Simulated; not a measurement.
Input file for the program:

Input:
```yaml
crystal:
  lattice:
    - [3.2754963567, 0.0, 0.0]
    - [-1.6377481783, 2.8366630549, 0.0]
    - [0.0, 0.0, 5.0858000771]
  atoms:
    - { symbol: Sc, position: [0.3333333333, 0.6666666667, 0.75] }
    - { symbol: Sc, position: [0.6666666667, 0.3333333333, 0.25] }
kpoints:
  mp_grid: { grid: [14, 14, 8] }
basis: { xc_grid: 2 }
hamiltonian:
  xc: pbesol
  pseudopotentials: { paw: { folder: ./paw }, kind: paw }
scf:
  occupations: { method: gaussian, width: 0.1 }
relax:
  f_tol: 0.01
  max_steps: 60
  cell: { stress_tol: 0.008 }
output: { eigenvalues: true }
```

Output (shortened):

```
Pseudopotential: Sc, paw, valence charge 11
Functional definition: PBEsol
Crystal: 2 atoms, lattice volume = 47.255 Å³
Basis set: ecut = 420 eV, 953 PW (Γ), exchange–correlation on 48×48×72 points (8 copies of the dense FFT grid, shifted against one another)
Bands: 15, of which v1, the nominal top of the filled ones, is band 11 counted from 1 (10 counted from 0)
Symmetry: 24 space group operations
Space group: P63/mmc (ITA 194), of the structure as read, at distance tolerance 3.6e-5 Å
k-points: 120 of 1568
SCF iter   1: F=—  HF=-4222.896087 eV  |F-HF|=—  |Δ(HF+E_count)|=         —  Δρ=2.58e-2  dr2=4.01e-1  ethr=3.10e-3  ⟨swp⟩=3.1  Hψ=6823  notcnv=0
preconditioner: auto → none
SCF iter   2: F=—  HF=-4222.799204 eV  |F-HF|=—  |Δ(HF+E_count)|=   9.69e-2  Δρ=1.47e-2  dr2=1.41e-1  ethr=1.82e-3  ⟨swp⟩=2.0  Hψ=3178  notcnv=0  defer=14
SCF iter   3: F=—  HF=-4222.752110 eV  |F-HF|=—  |Δ(HF+E_count)|=   4.71e-2  Δρ=1.06e-3  dr2=3.12e-4  ethr=6.41e-4  ⟨swp⟩=3.0  Hψ=3387  notcnv=0  defer=14
SCF iter   4: F=—  HF=-4222.752415 eV  |F-HF|=—  |Δ(HF+E_count)|=   3.05e-4  Δρ=6.88e-5  dr2=1.06e-6  ethr=1.42e-6  ⟨swp⟩=2.7  Hψ=3101  notcnv=0  defer=14
SCF iter   5: F=—  HF=-4222.752404 eV  |F-HF|=—  |Δ(HF+E_count)|=   1.08e-5  Δρ=1.56e-5  dr2=1.08e-7  ethr=4.82e-9  ⟨swp⟩=2.6  Hψ=2998  notcnv=0  defer=14
SCF iter   6: F=-4222.752404 eV  HF=-4222.752404 eV  |F-HF|=1.97e-10  |Δ(HF+E_count)|=   3.69e-8  Δρ=9.51e-7  dr2=2.08e-10  ethr=4.55e-10  ⟨swp⟩=3.9  Hψ=5744  notcnv=0
SCF 1 converged in 6 iterations: F = -4222.752404 eV  dr2 = 2.08e-10
relax step   1: F+E_penalty+E_count = -4222.75240445 eV  Δ(F+E_penalty+E_count) = +0.000e0 eV  max|allowed force component| = 1.110e-16 eV/Å  Δτ_max = 0.0000 Å  P = +0.022 GPa  Ω = 47.255 Å³  (6 SCF iters, dr2 threshold 1.00e-7 eV, accepted)
Crystal: 2 atoms, lattice volume = 47.279 Å³
iter 1 solved again at ethr=1.20e-9 eV; its pass at ethr=3.10e-3 eV (dr2=2.63e-7 eV) is discarded
SCF iter   1: F=—  HF=-4222.752434 eV  |F-HF|=—  |Δ(HF+E_count)|=         —  Δρ=2.97e-5  dr2=3.12e-7  ethr=1.20e-9  ⟨swp⟩=2.6  Hψ=12007  notcnv=0
preconditioner: auto → none
SCF iter   2: F=—  HF=-4222.752418 eV  |F-HF|=—  |Δ(HF+E_count)|=   1.63e-5  Δρ=1.34e-5  dr2=4.81e-8  ethr=1.20e-9  ⟨swp⟩=2.0  Hψ=2061  notcnv=0
iter 3 did not close the SCF: its close was put off for the readings that it lacked (scf_convergence_deferred on its scf_iter line)
SCF iter   3: F=-4222.752418 eV  HF=-4222.752418 eV  |F-HF|=2.39e-10  |Δ(HF+E_count)|=   1.06e-8  Δρ=2.47e-6  dr2=1.52e-9  ethr=2.19e-10  ⟨swp⟩=1.5  Hψ=1918  notcnv=0
iter 4 did not close the SCF: its close was put off for the readings that it lacked (scf_convergence_deferred on its scf_iter line)
SCF iter   4: F=-4222.752418 eV  HF=-4222.752418 eV  |F-HF|=2.27e-11  |Δ(HF+E_count)|=  3.72e-10  Δρ=3.78e-7  dr2=5.28e-11  ethr=6.91e-12  ⟨swp⟩=2.8  Hψ=3156  notcnv=0
iter 5 did not close the SCF: its close was put off for the readings that it lacked (scf_convergence_deferred on its scf_iter line)
SCF iter   5: F=-4222.752418 eV  HF=-4222.752418 eV  |F-HF|=1.82e-12  |Δ(HF+E_count)|=  4.55e-12  Δρ=2.77e-8  dr2=2.23e-13  ethr=1.00e-12  ⟨swp⟩=1.5  Hψ=1970  notcnv=0
SCF iter   6: F=-4222.752418 eV  HF=-4222.752418 eV  |F-HF|=1.82e-12  |Δ(HF+E_count)|=    0.00e0  Δρ=4.93e-9  dr2=2.60e-15  ethr=1.00e-12  ⟨swp⟩=1.0  Hψ=4080  notcnv=0
SCF 2 converged in 6 iterations: F = -4222.752418 eV  dr2 = 2.60e-15
relax step   2: F+E_penalty+E_count = -4222.75241760 eV  Δ(F+E_penalty+E_count) = -1.315e-5 eV  max|allowed force component| = 1.156e-16 eV/Å  Δτ_max = 0.0000 Å  P = -0.011 GPa  Ω = 47.279 Å³  energy of the carried Pulay correction = -4.351e-7 eV  (6 SCF …
Crystal: 2 atoms, lattice volume = 47.269 Å³
iter 1 solved again at ethr=1.21e-11 eV; its pass at ethr=3.10e-3 eV (dr2=2.67e-9 eV) is discarded
SCF iter   1: F=—  HF=-4222.752434 eV  |F-HF|=—  |Δ(HF+E_count)|=         —  Δρ=3.75e-6  dr2=4.14e-9  ethr=1.21e-11  ⟨swp⟩=2.8  Hψ=12004  notcnv=0
preconditioner: auto → none
SCF iter   2: F=—  HF=-4222.752418 eV  |F-HF|=—  |Δ(HF+E_count)|=   1.62e-5  Δρ=1.89e-6  dr2=6.98e-10  ethr=1.21e-11  ⟨swp⟩=2.0  Hψ=3137  notcnv=0
iter 3 did not close the SCF: its close was put off for the readings that it lacked (scf_convergence_deferred on its scf_iter line)
SCF iter   3: F=-4222.752418 eV  HF=-4222.752418 eV  |F-HF|=7.28e-12  |Δ(HF+E_count)|=  4.33e-10  Δρ=2.98e-7  dr2=2.00e-11  ethr=3.17e-12  ⟨swp⟩=1.9  Hψ=2135  notcnv=0
iter 4 did not close the SCF: its close was put off for the readings that it lacked (scf_convergence_deferred on its scf_iter line)
SCF iter   4: F=-4222.752418 eV  HF=-4222.752418 eV  |F-HF|=0.00e0  |Δ(HF+E_count)|=  1.09e-11  Δρ=3.54e-8  dr2=5.27e-13  ethr=1.00e-12  ⟨swp⟩=1.0  Hψ=1800  notcnv=0
iter 5 did not close the SCF: its close was put off for the readings that it lacked (scf_convergence_deferred on its scf_iter line)
SCF iter   5: F=-4222.752418 eV  HF=-4222.752418 eV  |F-HF|=9.09e-13  |Δ(HF+E_count)|=  9.09e-13  Δρ=6.05e-9  dr2=6.03e-15  ethr=1.00e-12  ⟨swp⟩=1.0  Hψ=1800  notcnv=0
iter 6 did not close the SCF: its close was put off for the readings that it lacked (scf_convergence_deferred on its scf_iter line)
SCF iter   6: F=-4222.752418 eV  HF=-4222.752418 eV  |F-HF|=9.09e-13  |Δ(HF+E_count)|=    0.00e0  Δρ=1.30e-9  dr2=6.19e-16  ethr=1.00e-12  ⟨swp⟩=1.0  Hψ=1800  notcnv=0
SCF iter   7: F=-4222.752418 eV  HF=-4222.752418 eV  |F-HF|=0.00e0  |Δ(HF+E_count)|=  9.09e-13  Δρ=1.06e-10  dr2=2.21e-18  ethr=1.00e-12  ⟨swp⟩=1.0  Hψ=4080  notcnv=0
SCF 3 converged in 7 iterations: F = -4222.752418 eV  dr2 = 2.21e-18
relax step   3: F+E_penalty+E_count = -4222.75241814 eV  Δ(F+E_penalty+E_count) = -5.399e-7 eV  max|allowed force component| = 1.897e-16 eV/Å  Δτ_max = 0.0000 Å  P = +0.001 GPa  Ω = 47.269 Å³  energy of the carried Pulay correction = -2.762e-7 eV  (7 SCF …
Crystal: 2 atoms, lattice volume = 47.269 Å³
iter 1 solved again at ethr=1.57e-9 eV; its pass at ethr=3.10e-3 eV (dr2=3.45e-7 eV) is discarded
SCF iter   1: F=—  HF=-4222.752435 eV  |F-HF|=—  |Δ(HF+E_count)|=         —  Δρ=4.09e-7  dr2=1.85e-11  ethr=1.57e-9  ⟨swp⟩=3.0  Hψ=12451  notcnv=0
preconditioner: auto → none
SCF iter   2: F=—  HF=-4222.752419 eV  |F-HF|=—  |Δ(HF+E_count)|=   1.62e-5  Δρ=2.34e-7  dr2=4.55e-12  ethr=8.39e-14 (applied; sched 1.00e-12)  ⟨swp⟩=3.3  Hψ=4221  notcnv=0
SCF iter   3: F=—  HF=-4222.752419 eV  |F-HF|=—  |Δ(HF+E_count)|=  3.64e-12  Δρ=1.51e-7  dr2=1.71e-12  ethr=2.07e-14 (applied; sched 1.00e-12)  ⟨swp⟩=1.4  Hψ=1988  notcnv=0
iter 4 did not close the SCF: its close was put off for the readings that it lacked (scf_convergence_deferred on its scf_iter line)
SCF iter   4: F=-4222.752419 eV  HF=-4222.752419 eV  |F-HF|=9.09e-13  |Δ(HF+E_count)|=  3.64e-12  Δρ=1.03e-8  dr2=4.39e-14  ethr=7.78e-15 (applied; sched 1.00e-12)  ⟨swp⟩=2.7  Hψ=3028  notcnv=0
iter 5 did not close the SCF: its close was put off for the readings that it lacked (scf_convergence_deferred on its scf_iter line)
SCF iter   5: F=-4222.752419 eV  HF=-4222.752419 eV  |F-HF|=1.82e-12  |Δ(HF+E_count)|=    0.00e0  Δρ=5.04e-9  dr2=3.38e-15  ethr=2.33e-15 (applied; sched 1.00e-12)  ⟨swp⟩=1.0  Hψ=1800  notcnv=0
iter 6 did not close the SCF: its close was put off for the readings that it lacked (scf_convergence_deferred on its scf_iter line)
SCF iter   6: F=-4222.752419 eV  HF=-4222.752419 eV  |F-HF|=9.09e-13  |Δ(HF+E_count)|=    0.00e0  Δρ=1.74e-9  dr2=3.55e-16  ethr=2.33e-15 (applied; sched 1.00e-12)  ⟨swp⟩=1.0  Hψ=1800  notcnv=0
iter 7 did not close the SCF: its close was put off for the readings that it lacked (scf_convergence_deferred on its scf_iter line)
SCF iter   7: F=-4222.752419 eV  HF=-4222.752419 eV  |F-HF|=1.82e-12  |Δ(HF+E_count)|=    0.00e0  Δρ=7.09e-10  dr2=5.69e-17  ethr=2.33e-15 (applied; sched 1.00e-12)  ⟨swp⟩=1.0  Hψ=1800  notcnv=0
SCF iter   8: F=-4222.752419 eV  HF=-4222.752419 eV  |F-HF|=9.09e-13  |Δ(HF+E_count)|=    0.00e0  Δρ=2.20e-10  dr2=5.37e-18  ethr=1.00e-12  ⟨swp⟩=1.0  Hψ=4080  notcnv=0
SCF 4 converged in 8 iterations: F = -4222.752419 eV  dr2 = 5.37e-18
relax step   4: F+E_penalty+E_count = -4222.75241861 eV  Δ(F+E_penalty+E_count) = -4.703e-7 eV  max|allowed force component| = 2.082e-16 eV/Å  Δτ_max = 0.0000 Å  P = +0.001 GPa  Ω = 47.269 Å³  stress off target by 1.89e-3 GPa  SCF on the basis re-selected at …
basis re-selected at this cell: Δ(F+E_penalty+E_count) = -4.703e-7 eV, ΔP =  0.000 GPa vs the last step
the relaxation is at rest under the 24 symmetry operations that the run kept from its start: a minimum is not shown …
SCF converged after 8 iterations
Stability not checked: this state was not tested for a lower state beside it, because too few of the mixer's solves of this state at the end of the SCF gave a …
Free energy (F): -4222.752419 eV
Harris-Foulkes:  -4222.752419 eV  (|F-HF|=9.09e-13)
Internal energy: -4222.733369 eV  (E = F + TS)
E sigma→0 (E₀):  -4222.742894 eV
Entropy (-TS):   -0.019050 eV (-9.525 meV/atom)
Fermi energy:    9.497319 eV
--- Per-component energies (eV) ---
  E_band       = -328.256835
  E_kinetic    = 413.521589
  E_local      = -1661.830665  (includes V_loc(G=0)·N_el)
  E_nonlocal   = 288.738439
  E_hartree    = 592.946036
  E_xc         = -169.095565
  E_vxc        = -208.729404  (∫ρ·V_xc dr)
  E_paw        = -1934.408563  (= ΣΔE_a)
  E_vpaw       = -345.848947  (= ΣTr[D̂ρ^β])
  E_aug_tail   = 0.000080  (compensation charges beyond the density's cutoff)
  E_ewald      = -1752.862771
  E_core_change = 0.258050  (= ΣΔE_core)
  E_smearing   = -0.019050  (= −TS)
  E_closure    =  0.000000  (closes the sum)
  Σ components = -4222.752419   (vs F -4222.752419, Δ=0.00e0)
  [band-id]    e_kinetic+e_local+e_nonlocal+2·e_hartree+e_vxc+e_vpaw+e_augmentation_tail = -328.256835   (vs E_band -328.256835, Δ=9.38e-9)
--- Forces (eV/Å), atoms counted from 1 ---
  atom   1  Sc     0.00000000     0.00000000     0.00000000
  atom   2  Sc     0.00000000     0.00000000     0.00000000
  max |Σ_I F_I| component: 1.85e-17 eV/Å
--- Stress (GPa, compression-positive) ---
        0.000961       0.000000       0.000000
        0.000000       0.000961       0.000000
        0.000000       0.000000       0.001890
  P = ⅓ Tr σ = 0.0013 GPa (0.013 kbar)
--- Band table (eV; the first three rows and the last of 120) ---
  k-point 0: bands = ["-39.5996", "-39.5114", "-18.5596", "-18.1586", "-18.1586", "-18.0795", "-18.0795", "-18.0445", "4.2929", "7.8051", "10.2450", "11.1329", "11.1329", "11.4397", "11.6185"]
  k-point 1: bands = ["-39.5963", "-39.5148", "-18.5408", "-18.1556", "-18.1556", "-18.0826", "-18.0826", "-18.0649", "4.4037", "7.6707", "10.1793", "11.0712", "11.0712", "11.3636", "11.5459"]
  k-point 2: bands = ["-39.5868", "-39.5245", "-18.4867", "-18.1471", "-18.1471", "-18.1226", "-18.0912", "-18.0912", "4.7281", "7.2512", "10.1287", "10.9860", "10.9860", "11.1503", "11.3734"]
  k-point 119: bands = ["-39.5122", "-39.5122", "-18.4562", "-18.4562", "-18.3193", "-18.3193", "-18.1300", "-18.1300", "8.9094", "8.9094", "9.4942", "9.4942", "9.7973", "9.7973", "11.9830"]
--- Relaxed structure (3 steps of the walk, 3 accepted, 1 SCFs on fresh bases) ---
  F+E_penalty+E_count = -4222.75241861 eV   max|allowed force component| = 2.082e-16 eV/Å   (the final SCF, on the basis selected at the relaxed cell)
  cell:  # Å, volume = 47.2689 Å³
    - [3.277217643078531, -2.8882675408023598e-11, 0.0]
    - [-1.6386088215142525, 2.8381537326510125, 0.0]
    - [0.0, 0.0, 5.081993179581727]
  atoms:
    - { symbol: Sc, position: [0.33333333333333326, 0.6666666666666666, 0.7499999999999998] }
    - { symbol: Sc, position: [0.6666666666666666, 0.3333333333333333, 0.24999999999999994] }
```

Cost: roughly 17 core-seconds on shared cores.

Space group P6_3/mmc (hcp (Mg type)). The PBEsol relaxation kept the symmetry of its start. The run is not spin-polarised.

Potentials: the earlier of the program's two PAW sets. The files were generated under PBE; for other functionals the program regenerates the frozen cores, and for LDA and PBEsol the local potential too.

The program is a plane-wave DFT code.
